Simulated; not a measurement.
GaP:
```xyz
2
Lattice="0.0000 2.7194 2.7194 2.7194 0.0000 2.7194 2.7194 2.7194 0.0000" Properties=species:S:1:pos:R:3 pbc="T T T"
Ga     0.0000     0.0000     0.0000
P      4.0792     4.0792     4.0792
```

Cartesian axes are those of the cell as given.

### Question
Give the proper piezoelectric stress tensor with relaxed ions from the unnamed program at the PBEsol level (PAW).

### Answer
In C/m², rows x, y, z, Voigt columns; mesh uncertainty up to 0.00.
```
0.00  0.00  0.00  0.12  0.00  0.00
0.00  0.00  0.00  0.00  0.12  0.00
0.00  0.00  0.00  0.00  0.00  0.12
```

The elastic tensor of the same run (GPa):

```tsv
	1	2	3	4	5	6
1	135	60.2	60.2	0.0	0.0	0.0
2	60.2	135	60.2	0.0	0.0	0.0
3	60.2	60.2	135	0.0	0.0	0.0
4	0.0	0.0	0.0	67.4	0.0	0.0
5	0.0	0.0	0.0	0.0	67.4	0.0
6	0.0	0.0	0.0	0.0	0.0	67.4
```

### Question
Convert to strain constants d = e·S.

### Answer
In pC/N:
```
0.0  0.0  0.0  1.8  0.0  0.0
0.0  0.0  0.0  0.0  1.8  0.0
0.0  0.0  0.0  0.0  0.0  1.8
```

Space group F-43m (zinc blende). Symmetry was held in the PBEsol relaxation. Signs of piezoelectric constants follow the polarity of the cell as given. Scalar-relativistic: spin–orbit coupling is off unless named, which matters more the heavier the elements.

Potentials: the earlier of the program's two PAW sets. The files were generated under PBE; for other functionals the program regenerates the frozen cores, and for LDA and PBEsol the local potential too.
